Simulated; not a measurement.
Computed with an electronic-structure code, DFT PBE, scalar-relativistic, plane waves, PAW. All cells share a 420 eV cutoff and Γ-centred k meshes spaced at most about 0.3 Å⁻¹ (about 0.25 or finer for metals, 2π included). No spin polarisation.

These are static total energies at zero pressure.

Two relaxed structures of InAgS:

A.

```yaml
crystal:
  lattice:
    - [4.36932, 0.00000, 0.00000]
    - [0.00000, 4.36932, 0.00000]
    - [0.00000, 0.00000, 4.70103]
  atoms:
    - { symbol: In, position: [0.00000, 0.00000, 0.00000] }
    - { symbol: Ag, position: [0.50000, 0.50000, 0.50000] }
    - { symbol: S, position: [0.50000, 0.50000, 0.00000] }
```

B.

```yaml
crystal:
  lattice:
    - [4.37176, 0.00000, 0.00000]
    - [-2.18588, 3.78606, 0.00000]
    - [0.00000, 0.00000, 4.35669]
  atoms:
    - { symbol: In, position: [0.00000, 0.00000, 0.00000] }
    - { symbol: Ag, position: [0.66667, 0.33333, 0.50000] }
    - { symbol: S, position: [0.33333, 0.66667, 0.50000] }
```

Task: Which form is favoured at zero pressure, and by what margin per atom?

Result: B is lower, by 170 meV/atom. A has space group P4/mmm (No. 123), 29.9 Å³/atom and no gap on its mesh; B has space group P-6m2 (No. 187), 24.0 Å³/atom and no gap. Counting S atoms around Ag and In (those within 1.25 times the shortest such distance or 1.15 times the sum of covalent radii; the shortest distance is added where it is long for a bond), A has In 4 from 3.1 Å, Ag 2 and B has In 6 from 3.3 Å, Ag 3. The denser one is the lower, and pressure would at first widen the difference. In A, In is surrounded by 4 S at 3.09 Å; Ag has 2 S at 2.35 Å; S is surrounded by 2 Ag at 2.35 Å and 4 In at 3.09 Å. In B, In is surrounded by 6 Ag at 3.33 Å and 6 S at 3.33 Å; Ag is surrounded by 3 S at 2.52 Å and 6 In at 3.33 Å; around S lie 3 Ag at 2.52 Å and 6 In at 3.33 Å. Both come from invented guesses.

Cells relaxed within their symmetry can be saddle points.
